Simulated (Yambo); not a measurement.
Yambo run on GaAlN2 (space group P3m1, No. 156). The wavefunctions are PBE (stringent potentials; Quantum ESPRESSO, PseudoDojo norm-conserving, 114 Ry, without SOC) ones on a 6×6×2 mesh (17 occupied bands); a = 3.1467 Å, b = 3.1467 Å, c = 5.0982 Å, α = 90.00°, β = 90.00°, γ = 120.00°.

Yambo input:

```
rim_cut
gw0
dyson
el_el_corr
HF_and_locXC
ppa
em1d
RandQpts= 1000000
RandGvec= 1 Ry
EXXRLvcs= 114 Ry
VXCRLvcs= 456 Ry
Chimod= "HARTREE"
% BndsRnXp
 5 | 196 |
%
NGsBlkXp= 15 Ry
% LongDrXp
 1.0 | 1.0 | 1.0 |
%
PPAPntXp= 27.2114 eV
% GbndRnge
 1 | 196 |
%
GTermKind= "none"
DysSolver= "n"
ExtendOut
% QPkrange
 1 | 1 | 17 | 18 |
%
```

k points by index: 1 = Γ.

Resulting energies as the program prints them:

```
#    K-point    Band    Eo [eV]    E [eV]    E-Eo [eV]    Vxc [eV]    Vnlxc [eV]    Sc|Eo [eV]    Sc|E [eV]    dSc/dw|Eo [eV]    Re(Z)    Im(Z)
#
    1    17    0.000000    -0.601753    -0.601753    -18.50693    -22.05701    2.790410    2.948318    -7.139609    0.792156    -0.001128
    1    18    2.901232    3.435276    0.534044    -13.73829    -9.418385    -3.667044    -3.785861    -6.053314    0.818025    -0.995096E-3
```
(The two width columns are left out.) Convergence of these settings isn't established.

Geometry relaxed with PBEsol.

The structure is a Materials Project entry; no match was found in the copy of COD used, and its stability was not checked.
